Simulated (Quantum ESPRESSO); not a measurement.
Field gradients of Al$_{4}$C$_{3}$ from the PAW reconstruction of the field gradient on a scalar-relativistic PBE ground state (a modified build of Quantum ESPRESSO, JTH datasets), 20 Ha, k-mesh 8×8×8 through Γ:

```xyz
7
Lattice="1.6665 0.9622 8.3052 -1.6665 0.9622 8.3052 0.0000 -1.9243 8.3052" Properties=species:S:1:pos:R:3 pbc="T T T"
Al     0.0000     0.0000    21.6736
Al     0.0000     0.0000     3.2420
Al     0.0000     0.0000    17.6026
Al     0.0000     0.0000     7.3130
C      0.0000     0.0000    19.5159
C      0.0000     0.0000     5.3997
C      0.0000     0.0000     0.0000
```
The geometry is a computed Materials Project entry, not a measured one. It is Al4C3 in R-3m; whether this form has been observed was not checked. Stability against distortions was not tested.

Vzz is the sum of three terms, each taken along its main axis: the smooth valence density, the ions (nucleus and frozen core) with the augmentation charges of all other spheres, and the all-electron minus smooth density in the atom's own sphere. The split hangs on the datasets.  Cores are frozen. Against all-electron runs on small test molecules, this scheme's |Vzz| missed by −7 % on Al, +9 % on C.

```json
[
 {"site": "Al1 (atoms 1, 2)", "smooth valence density": "0.130", "ions and other spheres": "-0.082", "own sphere": "___", "Vzz (a.u.)": "___"},
 {"site": "Al2 (atoms 3, 4)", "smooth valence density": "-0.161", "ions and other spheres": "0.118", "own sphere": "___", "Vzz (a.u.)": "___"},
 {"site": "C1 (atoms 5, 6)", "smooth valence density": "0.013", "ions and other spheres": "0.033", "own sphere": "___", "Vzz (a.u.)": "___"},
 {"site": "C2 (atom 7)", "smooth valence density": "0.038", "ions and other spheres": "-0.064", "own sphere": "___", "Vzz (a.u.)": "___"}
]
```

### Question
Complete the blanks.

### Answer

- Al1 (atoms 1, 2), own sphere: 0.393
- Al1 (atoms 1, 2), Vzz (a.u.): 0.441
- Al2 (atoms 3, 4), own sphere: -0.361
- Al2 (atoms 3, 4), Vzz (a.u.): -0.404
- C1 (atoms 5, 6), own sphere: 0.061
- C1 (atoms 5, 6), Vzz (a.u.): 0.106
- C2 (atom 7), own sphere: -0.041
- C2 (atom 7), Vzz (a.u.): -0.066
